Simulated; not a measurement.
## CmPd3 in the AuCu3-type structure

Level of theory: DFT, PBE+U (U_eff = 2 eV on Cm 5f) with spin–orbit coupling, two-component spinors; plane waves to 420 eV with PAW datasets, 8×8×8 k-mesh, Gaussian smearing of 0.05 eV. The datasets are the program's generated set soft_2.

```
Cm Pd
1.0
     4.16895    0.00000    0.00000
     0.00000    4.16895    0.00000
     0.00000    0.00000    4.16895
Cm Pd
1 3
Cartesian
  0.0000 0.0000 0.0000
  0.0000 2.0845 2.0845
  2.0845 2.0845 0.0000
  2.0845 0.0000 2.0845
```

The start was a prototype's sites filled with these elements; the Crystallography Open Database holds the compound in this structure.

Magnetic state: ferromagnetic, site spin moments Cm 5.89 μB, along [001] (Cartesian), which lowers the symmetry.

Path: Γ–X–M–Γ–R–X | R–M, with Γ = (0.000, 0.000, 0.000), X = (0.000, 0.500, 0.000), M = (0.500, 0.500, 0.000), R = (0.500, 0.500, 0.500) in reciprocal vectors of the calculation's cell.

Is it a metal or an insulator, and if it has a gap, where are the band edges on this path?

A metal: bands cross the Fermi level.

Bands as a text map, energy in eV from the Fermi level (dashes), each leg drawn with the same width:
```
  5.57 |   **** ***    *       ******   *    *      ** *  *     **    
  5.14 |***          ********** * * ******   *     *  ***       * ****
  4.71 |*************** **     * * ****** *   *    *  * ***    *      
  4.29 |*** **         *  *  ** **** ***** *  *   *  * *      *****   
  3.86 |************************** ******** **************************
  3.43 |**************************************************************
  3.00 |**************************************************************
  2.57 |**************************************************************
  2.14 |****     ************************ ***********   **************
  1.71 |   **                      *     *      *          *          
  1.29 |    *                     *       *   *****        *****      
  0.86 |     *                            **** *** *       *** **     
  0.43 |      *                  *         **  * ** *       *** **    
  0.00 |*************----------**--********---*---*-**--***---**-**---
 -0.43 |*****  **************** *********  ************* ******** ****
 -0.86 |***************************************   *********   ********
 -1.29 |     **********************       ****     ********    *******
 -1.71 |**************************************************************
 -2.14 |**************************************************************
 -2.57 |**************************************************************
 -3.00 |**************************************************************
 -3.43 |**************************************************************
 -3.86 |**************************************************************
 -4.29 |******* *****           * ******** *********     *******      
 -4.71 |**    ***                *   **   *                           
 -5.14 |     **                   *      *                            
 -5.57 |   ***                     **   **                            
 -6.00 |****                        *****                             
        Γ         X         M         Γ         R         XR         M
```

Open d and f shells can converge to several self-consistent states; this is the one that the run reached. Site moments are of spin, integrated over Gaussian weights of 0.5 Å, which gives about a tenth less on f atoms than spheres do. Only parallel moments were tried, so the real magnetic order may be another.

On the Cm 5f shell the spin moment is 6.52 μB and the orbital moment 0.18 μB, parallel to it, 6.70 μB net (projected on atomic orbitals, along the moments' axis).

Time and hardware: the run behind this (4 atoms in its input, 2 SCF iterations) needed 3.3 min on 4 threads of Arm Neoverse V2, with a peak memory of 3.4 GiB. Command: `dft run input.yaml --threads 4 --pin off --max-ram 8192MiB --backend cpu --events-out ev --progress --plain --runs-dir out`. The host was shared, and the program was a development build.
